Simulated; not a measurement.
CoF2 (rutile, space group No. 136) at seven volumes, plane-wave PAW PBE, shape and atoms relaxed at each. One row is withheld.

```tsv
V (Å³/atom)	P (GPa)	gap on the k-mesh (eV)
10.927	11.89	0.41
11.287	7.23	0.47
11.648	?	?
12.008	0.00	0.57
12.368	-2.75	0.62
12.728	-5.01	0.66
13.089	-6.78	0.66
```

### Question
Fit the shown pressures and predict the withheld one.

### Answer
P = (3/2)B₀(x^(7/2) − x^(5/2))[1 + (3/4)(B′ − 4)(x − 1)] with x = (V₀/V)^(2/3). Least squares on the six rows gives V₀ = 12.006 Å³/atom, B₀ = 99.0 GPa, B′ = 5.21. At V = 11.648, x = 1.0204 and P = 3.24 GPa. The run itself gave 3.31 GPa.

### Question
Do the same for the gap.

### Answer
A parabola in y = ln(V/V₀) gives E_g = 0.58 + (1.4)y + (-4)y² eV; at y = -0.0303 that is 0.53 eV. The run gave 0.52 eV.

Space group P4_2/mnm (rutile). The workflow started from an entry of the Crystallography Open Database (COD). Whether it is the stable phase at ambient conditions was not checked. The cell was relaxed with PBE under the symmetry of its start, as lowered by the spin order; whether a distortion lowers the energy is not shown. Magnetic state: antiferromagnetic, chosen from 5 collinear starts compared on coarse meshes (ties went to the first, and starts can fall back to one state), not a proven ground state. No Hubbard U is applied.

Potentials: the later of the program's two PAW sets.
